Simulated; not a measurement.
Ta$_{2}$O$_{5}$:
```yaml
crystal:
  lattice:
    - [3.83932, 0.00000, 0.00000]
    - [0.00000, 3.85882, 0.00000]
    - [-1.91710, 0.00000, 6.50126]
  atoms:
    - { symbol: Ta, position: [0.64616, 0.00000, 0.79225] }
    - { symbol: Ta, position: [0.35384, 0.00000, 0.20775] }
    - { symbol: O, position: [0.64990, 0.50000, 0.79913] }
    - { symbol: O, position: [0.35010, 0.50000, 0.20087] }
    - { symbol: O, position: [0.18523, 0.00000, 0.87028] }
    - { symbol: O, position: [0.81477, 0.00000, 0.12972] }
    - { symbol: O, position: [0.50000, 0.00000, 0.50000] }
```

This is the PBEsol-relaxed structure. x, y and z are the axes in which the lattice vectors are written.

Task: All from PBEsol in a plane-wave PAW code, unless another level is named. Estimate the electronic dielectric constant ε∞ (DFPT).

Result: 4.72 (xx), 6.71 (yy), 4.75 (zz).

Task: Next, the Born charges (a third of the trace)?

Result: Ta +7.98, O -3.47 to -2.90 e.

Space group P2/m, very nearly Cmmm. The workflow started from a Materials Project entry (that database holds measured and hypothetical structures alike); the Crystallography Open Database copy checked does not list it. COD files the formula under space group No. 49, so this cell is another polymorph or a model. Whether it is the stable phase at ambient conditions was not checked. The cell was relaxed with PBEsol under the symmetry of its start; phonons on a q-mesh show weakly imaginary modes. The run is not spin-polarised. Scalar-relativistic: spin–orbit coupling is off unless named, which matters more the heavier the elements.

Potentials: the earlier of the program's two PAW sets. The files were generated under PBE; for other functionals the program regenerates the frozen cores, and for LDA and PBEsol the local potential too.
